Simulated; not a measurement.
Ti₃Ag (Cu3Au type, Pm-3m), plane-wave PAW PBE, all energies at zero smearing, with the estimated change up to a 700 eV cutoff added, with one set of potentials and settings (totals compare only within such a set). Cell of 4 atoms (3 Ti, 1 Ag): -15089.199 eV.

```tsv
element	reference phase	E (eV/atom)
Ti	P6/mmm, 3 atoms in the cell	-2499.6739
Ag	R-3m, 3 atoms in the cell	-7590.5531
```

Formation energy per atom, worked out: (-15089.199 − 3×(-2499.6739) − 1×(-7590.5531))/4 = 0.094 eV/atom (9 kJ per mol of atoms), at 0 K, without zero-point energy or fitted corrections.

The workflow started from an entry of the Crystallography Open Database (COD); the relaxed space group is not among those it files for this formula. COD files the formula under space group No. 123, so this cell is another polymorph or a model. Its standing as an ambient phase is unchecked. The PBE relaxation kept the symmetry of its start; whether a distortion lowers the energy is not shown. No spin polarisation was allowed. The references are the lowest solids computed at this level, not always the standard phases.

Potentials: the later of the program's two PAW sets.
